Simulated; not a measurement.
CaO (rock salt), relaxed and computed with several functionals (plane waves, PAW). Much of their spread follows the volume that each gives.

```json
[
 {"functional": "HSE06", "V (Å³/atom)": "13.81", "B₀ by P(V) fit (GPa)": "114"},
 {"functional": "r²SCAN", "V (Å³/atom)": "13.78", "B₀ by P(V) fit (GPa)": "117"},
 {"functional": "PBE", "V (Å³/atom)": "14.09", "B₀ by P(V) fit (GPa)": "105"},
 {"functional": "LDA", "V (Å³/atom)": "13.04", "B₀ by P(V) fit (GPa)": "?"}
]
```

Problem. Fit a straight line to ln B₀ against ln V and predict the withheld value.

Solution. Least squares on the 3 shown rows: ln B₀ = -4.56 × ln V + (16.716), with a scatter of 0.7 %. For LDA this gives 149. The run itself gave 129, a miss of 15.5 % of that. The three rows span only 13.78 to 14.09 Å³/atom, and LDA's 13.04 lies far outside, so this is a long extrapolation, and the small scatter says little about its error.

All cells were relaxed under the symmetry of their starts (and spin orders); stability against distortions was not tested throughout.

Potentials: the earlier of the program's two PAW sets. The files were generated under PBE; for other functionals the program regenerates the frozen cores, and for LDA and PBEsol the local potential too.

The program is a plane-wave DFT code.
